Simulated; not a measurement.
The relaxed structure here is a generated cell of Pt: the first start was made by placing the elements on the sites of a structure type, and the end was not matched to a known phase here, so it may be hypothetical. Known forms of Pt include space group No. 225.

A relaxed structure of Pt. Computed with PBE (plane waves to 420 eV, PAW, scalar-relativistic).

```
CELL_PARAMETERS angstrom
      2.69042     0.00000     0.00000
     -1.34521     2.32997     0.00000
      0.00000     0.00000     2.68846
ATOMIC_POSITIONS crystal
  Pt 0.00000 0.00000 0.00000
```

Problem. Determine the symmetry and give the standard cell with its independent sites.

Solution. Space group P6/mmm (No. 191); a = 2.690 Å, b = 2.690 Å, c = 2.688 Å, α = 90.00°, β = 90.00°, γ = 120.00°

```csv
atom,site,symmetry,x,y,z
Pt,1a,6/mmm,0.0000,0.0000,0.0000
```

This is the AFLOW prototype A_hP1_191_a (A_f, as in Sn).

Problem. Give the shortest distances between elements (the closest pairs, up to four, under 3.6 Å).

Solution. Pt–Pt 2.69 Å.

| Quantity | Value |
|---|---|
| Volume per atom | 16.85 Å³ |
| Band gap | zero (metallic) |
| Density of states at the Fermi level | about 1.3 states/eV/atom (0.05 eV Fermi–Dirac broadening, 20×20×17 k-mesh) |

No spin polarisation in the result.

The run could not lose the symmetry of its start, so the end can be a saddle point.

It was reached from a disturbed copy of a Pm-3m (No. 221) cell (simple cubic type), against which it lies -0.32 eV/atom.
